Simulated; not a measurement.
Input file for the program:

Input:
```yaml
crystal:
  lattice:
    - [3.584741946, -2.5231817475, 0.0]
    - [3.584741946, 2.5231817475, 0.0]
    - [0.0, 0.0, 7.1794151917]
  atoms:
    - { symbol: Ba, position: [0.7501437191, 0.2498562809, 0.25] }
    - { symbol: Ba, position: [0.2498562809, 0.7501437191, 0.75] }
kpoints:
  mp_grid: { grid: [10, 10, 6] }
hamiltonian:
  xc: r2scan
  pseudopotentials: { kind: paw }
scf:
  occupations: { method: gaussian, width: 0.1 }
relax:
  f_tol: 0.01
  max_steps: 60
  cell: { stress_tol: 0.004 }
output: { eigenvalues: true }
```

Output (shortened):

```
Pseudopotential: Ba, paw, valence charge 10
Functional definition: r2SCAN
Crystal: 2 atoms, lattice volume = 129.875 Å³
Basis set: ecut = 500 eV, 3255 PW (Γ), exchange–correlation on 128×128×216 points (64 copies of the dense FFT grid, shifted against one another)
Bands: 14, of which v1, the nominal top of the filled ones, is band 10 counted from 1 (9 counted from 0)
Symmetry: 8 space group operations
Space group: Cmcm (ITA 63), of the structure as read, at distance tolerance 5.1e-5 Å
k-points: 124 of 600
SCF 1 converged in 7 iterations: F = -11928.924569 eV  dr2 = 6.32e-9
relax step   1: F+E_penalty+E_count = -11928.92456911 eV  Δ(F+E_penalty+E_count) = +0.000e0 eV  max|allowed force component| = 8.430e-4 eV/Å  Δτ_max = 0.0000 Å  P = +0.024 GPa  Ω = 129.875 Å³  (7 SCF iters, dr2 threshold 1.00e-7 eV, accepted)
Crystal: 2 atoms, lattice volume = 129.971 Å³
SCF 2 converged in 4 iterations: F = -11928.924611 eV  dr2 = 4.15e-9
relax step   2: F+E_penalty+E_count = -11928.92461146 eV  Δ(F+E_penalty+E_count) = -4.236e-5 eV  max|allowed force component| = 4.677e-4 eV/Å  Δτ_max = 0.0003 Å  P = +0.017 GPa  Ω = 129.971 Å³  energy of the carried Pulay correction = -1.099e-6 eV  (4 SCF …
Crystal: 2 atoms, lattice volume = 130.297 Å³
Basis set: ecut = 500 eV, 3263 PW (Γ), exchange–correlation on 128×128×216 points (64 copies of the dense FFT grid, shifted against one another)
SCF 3 converged in 6 iterations: F = -11928.924692 eV  dr2 = 3.96e-9
relax step   3: F+E_penalty+E_count = -11928.92469170 eV  Δ(F+E_penalty+E_count) = -8.024e-5 eV  max|allowed force component| = 4.918e-4 eV/Å  Δτ_max = 0.0000 Å  P = -0.005 GPa  Ω = 130.297 Å³  energy of the carried Pulay correction = -4.797e-6 eV  (6 SCF …
Crystal: 2 atoms, lattice volume = 130.231 Å³
Basis set: ecut = 500 eV, 3267 PW (Γ), exchange–correlation on 128×128×216 points (64 copies of the dense FFT grid, shifted against one another)
SCF 4 converged in 7 iterations: F = -11928.924704 eV  dr2 = 4.04e-10
relax step   4: F+E_penalty+E_count = -11928.92470446 eV  Δ(F+E_penalty+E_count) = -1.275e-5 eV  max|allowed force component| = 2.430e-5 eV/Å  Δτ_max = 0.0004 Å  P =  0.000 GPa  Ω = 130.231 Å³  energy of the carried Pulay correction = -4.018e-6 eV  (7 SCF …
Crystal: 2 atoms, lattice volume = 130.224 Å³
SCF 5 converged in 10 iterations: F = -11928.924705 eV  dr2 = 2.59e-14
relax step   5: F+E_penalty+E_count = -11928.92470520 eV  Δ(F+E_penalty+E_count) = -7.465e-7 eV  max|allowed force component| = 2.269e-4 eV/Å  Δτ_max = 0.0002 Å  P = +0.000 GPa  Ω = 130.224 Å³  energy of the carried Pulay correction = -3.935e-6 eV  (10 SCF iters, accepted)
Crystal: 2 atoms, lattice volume = 130.224 Å³
SCF 6 converged in 7 iterations: F = -11928.924710 eV  dr2 = 3.57e-14
relax step   6: F+E_penalty+E_count = -11928.92470984 eV  Δ(F+E_penalty+E_count) = -4.636e-6 eV  max|allowed force component| = 2.270e-4 eV/Å  Δτ_max = 0.0000 Å  P = +0.000 GPa  Ω = 130.224 Å³  stress off target by 1.67e-4 GPa  SCF on the basis re-selected at …
SCF converged after 7 iterations
Stability not checked: this state was not tested for a lower state beside it, because too few of the mixer's solves of this state at the end of the SCF gave a …
Free energy (F): -11928.924710 eV
Harris-Foulkes:  -11928.924710 eV  (|F-HF|=5.46e-12)
Internal energy: -11928.913098 eV  (E = F + TS)
E sigma→0 (E₀):  -11928.918904 eV
Entropy (-TS):   -0.011612 eV (-5.806 meV/atom)
Fermi energy:    5.653354 eV
--- Per-component energies (eV) ---
  E_band       = -185.845872
  E_kinetic    = 332.233530
  E_local      = -767.745430  (includes V_loc(G=0)·N_el)
  E_nonlocal   = 111.596616
  E_hartree    = 241.760109
  E_xc         = -309.875001
  E_vxc        = -289.239321  (∫ρ·V_xc dr)
  E_paw        = -10503.158870  (= ΣΔE_a)
  E_vpaw       = -70.594949  (= ΣTr[D̂ρ^β])
  E_aug_tail   = -0.000002  (compensation charges beyond the density's cutoff)
  E_vtau       = 14.383463  (kinetic-family band-sum trace: ∫τ·v_τ [+ j·A + Jᵃ·Aᵃ] dr)
  E_ewald      = -1033.864882
  E_core_change = 0.140832  (= ΣΔE_core)
  E_smearing   = -0.011612  (= −TS)
  E_closure    =  0.000000  (closes the sum)
  Σ components = -11928.924710   (vs F -11928.924710, Δ=0.00e0)
--- Forces (eV/Å), atoms counted from 1 ---
  atom   1  Ba     0.00000000     0.00022698     0.00000000
  atom   2  Ba     0.00000000    -0.00022698     0.00000000
  max |Σ_I F_I| component: 0.00e0 eV/Å
--- Stress (GPa, compression-positive) ---
       -0.000014       0.000000       0.000000
        0.000000       0.000103       0.000000
        0.000000       0.000000       0.000167
  P = ⅓ Tr σ = 0.0001 GPa (0.001 kbar)
--- Band table (eV; the first three rows and the last of 124) ---
  k-point 0: bands = ["-24.2844", "-24.2440", "-9.2771", "-8.9842", "-8.8566", "-8.8526", "-8.8526", "-8.8512", "2.8166", "4.8171", "6.5428", "6.7508", "7.7467", "7.7717"]
  k-point 1: bands = ["-24.2818", "-24.2468", "-9.2505", "-8.9755", "-8.8830", "-8.8616", "-8.8562", "-8.8515", "2.9473", "4.7272", "6.6007", "6.6476", "7.6257", "7.6845"]
  k-point 2: bands = ["-24.2744", "-24.2542", "-9.1764", "-8.9645", "-8.9519", "-8.8861", "-8.8552", "-8.8525", "3.3161", "4.3875", "6.6215", "6.7692", "7.3432", "7.3453"]
  k-point 123: bands = ["-24.2286", "-24.2286", "-9.2139", "-9.2139", "-9.0669", "-9.0669", "-9.0009", "-9.0009", "5.4175", "5.4175", "5.7796", "5.7796", "7.6133", "7.6133"]
--- Relaxed structure (5 steps of the walk, 5 accepted, 1 SCFs on fresh bases) ---
  F+E_penalty+E_count = -11928.92470984 eV   max|allowed force component| = 2.270e-4 eV/Å   (the final SCF, on the basis selected at the relaxed cell)
  cell:  # Å, volume = 130.2243 Å³
    - [3.5751410491653752, -2.5376598753704918, 0.0]
    - [3.5751410491653752, 2.5376598753704918, 0.0]
    - [0.0, 0.0, 7.176873536570887]
  atoms:
    - { symbol: Ba, position: [0.7500385789203838, 0.2499614210796161, 0.25] }
    - { symbol: Ba, position: [0.2499614210796161, 0.7500385789203838, 0.75] }
```

Cost: about 5 core-minutes (a rough figure) on shared cores.

Space group Fmmm (nearly bcc (W type)). The cell lies within 0.08 Å of space group Im-3m (bcc (W type)), so the lower symmetry may be a remainder of the relaxation. The cell was relaxed with r²SCAN under the symmetry of its start. Scalar-relativistic: spin–orbit coupling is off unless named, which matters more the heavier the elements.

Potentials: the later of the program's two PAW sets.

The program is a plane-wave DFT code.
